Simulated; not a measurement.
Gd (hcp (Mg type)), relaxed with r²SCAN (plane waves, PAW): a = b = 3.640 Å, c = 5.908 Å, α = β = 90.00°, γ = 120.00°.

```
Quantity                                                                        Value
---------------------------  --------------------------------------------------------
spin order and moments (μB)  ferromagnetic; net 7.93 per atom; largest site about 7.9
```

### Question
The same phase is relaxed and computed with r²SCAN+D4 in the same code. What are the cell and these values now?

### Answer
a = b = 3.628 Å, c = 5.885 Å, α = β = 90.00°, γ = 120.00°.

- spin order and moments (μB) = ferromagnetic; net 7.93 per atom; largest site about 7.9

Caveat: open 4f shells can settle in a state that is not the lowest. Spin orders computed, not proven ground states: Gd, hcp (Mg type) with r²SCAN ferromagnetic; Gd, hcp (Mg type) with r²SCAN+D4 ferromagnetic. All cells were relaxed under the symmetry of their starts (and spin orders); stability against distortions was not tested throughout. No Hubbard U is applied. Spin–orbit coupling is left out wherever it is not named.

Potentials: the later of the program's two PAW sets.

The program is a plane-wave DFT code.
